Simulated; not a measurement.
Here is the system:

BPO4:
```cif
data_B2O8P2
_chemical_formula_sum 'B2 P2 O8'
_space_group_name_H-M_alt 'I-4'
_space_group_IT_number 82
_space_group_name_Hall 'I -4'
_cell_length_a 4.35112
_cell_length_b 4.35112
_cell_length_c 6.66010
_cell_angle_alpha 90.000
_cell_angle_beta 90.000
_cell_angle_gamma 90.000
loop_
_atom_site_label
_atom_site_type_symbol
_atom_site_symmetry_multiplicity
_atom_site_Wyckoff_symbol
_atom_site_fract_x
_atom_site_fract_y
_atom_site_fract_z
_atom_site_occupancy
B1 B 2 d 0.50000 0.00000 0.25000 1
P1 P 2 a 0.00000 0.00000 0.00000 1
O1 O 8 g 0.25863 0.13845 0.12690 1
```
(The calculation used a cell of 6 atoms; values per cell refer to that cell.)

This is the r²SCAN-relaxed structure.

Problem. All from the unnamed program at the r²SCAN level (PAW), unless another level is named. Estimate the band gap.

Solution. 8.25 eV (indirect).

Problem. Next, the smallest direct gap on the standard path?

Solution. 8.46 eV.

Problem. What about the formation energy from the elements (no fitted shifts)?

Solution. -2.45 eV/atom.

Problem. What about the conduction-band minimum?

Solution. at Γ.

Problem. Give the valence-band maximum.

Solution. at M.

The first step of the workflow began from a Materials Project structure, measured or hypothetical; the Crystallography Open Database files this formula in space group No. 82, but the cells were not matched. Its standing as an ambient phase is unchecked. The r²SCAN relaxation kept the symmetry of its start; whether a distortion lowers the energy is not shown. The references are the lowest solids computed at this level, not always the standard phases (solids in place of the gases).

Potentials: the earlier of the program's two PAW sets.
